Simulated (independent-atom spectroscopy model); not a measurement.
## X-ray reflectivity of AlAs / InP

Model calculation of the specular X-ray reflectivity by Parratt recursion with Névot-Croce roughness and Henke factors; no beam divergence or background; θ is the grazing angle of incidence, not 2θ. Photon energy 8047.8 eV; layers from the top.

```tsv
layer	density (g/cm³)	thickness (nm)	roughness of its top (nm)
AlAs	3.31	12.2	0.33
InP	4.81	substrate	0.13
```

```
θ (°)  log₁₀ R
  0.1    -0.01
 0.15    -0.02
  0.2    -0.03
 0.25    -0.08
  0.3    -0.84
 0.35    -1.73
  0.4    -1.53
 0.45    -1.70
  0.5    -2.05
 0.55    -2.61
  0.6    -3.32
 0.65    -3.09
  0.7    -2.83
 0.75    -2.78
  0.8    -2.91
 0.85    -3.20
  0.9    -3.70
 0.95    -4.21
    1    -3.87
 1.05    -3.60
  1.1    -3.53
 1.15    -3.62
  1.2    -3.88
 1.25    -4.35
  1.3    -4.89
 1.35    -4.52
  1.4    -4.20
 1.45    -4.09
  1.5    -4.15
 1.55    -4.37
  1.6    -4.81
 1.65    -5.49
  1.7    -5.12
 1.75    -4.72
  1.8    -4.56
 1.85    -4.59
  1.9    -4.78
 1.95    -5.18
    2    -5.98
 2.05    -5.73
  2.1    -5.20
 2.15    -4.99
  2.2    -4.98
 2.25    -5.13
  2.3    -5.49
 2.35    -6.32
  2.4    -6.40
 2.45    -5.66
  2.5    -5.39
 2.55    -5.34
```

The reflectivity stays below one half from 0.3° on. Away from its ends the grid shows 7 minima deeper than 0.02 in log₁₀ R, and log₁₀ R is -5.3 at 2.55°.
